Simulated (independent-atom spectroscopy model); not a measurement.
Simulated: refractive index n = 1 − δ + i β from Henke atomic scattering factors, independent atoms; the tables cover 30 eV to 30 keV.

The intended calculation: ZnBiF₅, density 5.027 g/cm³, photon energy 12398.4 eV.

Q: The run returned δ = 5.544e-07 and β = 2.733e-08. What was wrong with the input?

A: The density was typed ten times too small, and δ and β scale with it. The sound input gives δ = 5.544e-06 and β = 2.733e-07. The typed input was:

```yaml
formula: ZnBiF5
density: 0.5027   # g/cm3
photon_energy: 12398.4   # eV
```
